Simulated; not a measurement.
# SiO2, first-principles data

SiO$_{2}$:
```xyz
6
Lattice="0.0000 3.7149 3.7149 3.7149 0.0000 3.7149 3.7149 3.7149 0.0000" Properties=species:S:1:pos:R:3 pbc="T T T"
Si     5.5724     5.5724     5.5724
Si     3.7149     3.7149     3.7149
O      2.7862     2.7862     4.6436
O      2.7862     4.6436     2.7862
O      4.6436     4.6436     4.6436
O      4.6436     2.7862     2.7862
```

Space group Fd-3m (No. 227); conventional cell a = 7.430 Å, b = 7.430 Å, c = 7.430 Å, α = 90.00°, β = 90.00°, γ = 90.00°.

Method: the unnamed program at the PBEsol level (PAW). Structure relaxed to zero pressure with the same functional. Other levels are named where they apply.

**Cell and energy**

* **Volume per atom**: 17.09 Å³
* **Density**: 1.95 g/cm³
* **Formation energy from the elements (no fitted shifts)**: -2.79 eV/atom

**Electronic structure**

* **Band gap**: 5.49 eV (smallest direct gap 5.49 eV)
* **Valence-band maximum**: at L
* **Conduction-band minimum**: at Γ
* **Electron effective mass**: 0.59 mₑ (isotropic)
* **HSE06 gap on the PBEsol cell**: 7.13 eV

**Mechanics**

- Bulk modulus (Birch–Murnaghan fit) = 149 GPa
- Pressure derivative B′ = 4.0
- Elastic constants (relaxed ions, GPa) = C11 = 188, C12 = 130, C44 = 80.5
- Mechanical stability = stable (all eigenvalues of C positive)
- Hill bulk and shear moduli = 149 and 53.4 GPa
- Young's modulus = 143 GPa
- Poisson's ratio = 0.34
- Debye temperature from the elastic constants = 680 K

**Dielectric response**

- Electronic dielectric constant ε∞ (DFPT) = 2.09
- Born charges (a third of the trace) = Si +3.48, O -1.74 e

**Phonons**

Highest zone-centre frequency (without LO–TO term): 1184 cm^-1
Zone-centre stability: unstable, softest mode 84i cm⁻¹

This is a known high-temperature phase of the composition, computed here at zero pressure and temperature. Symmetry was held in the PBEsol relaxation. The references are the lowest solids computed at this level, not always the standard phases (solids in place of the gases).

Potentials: the later of the program's two PAW sets.
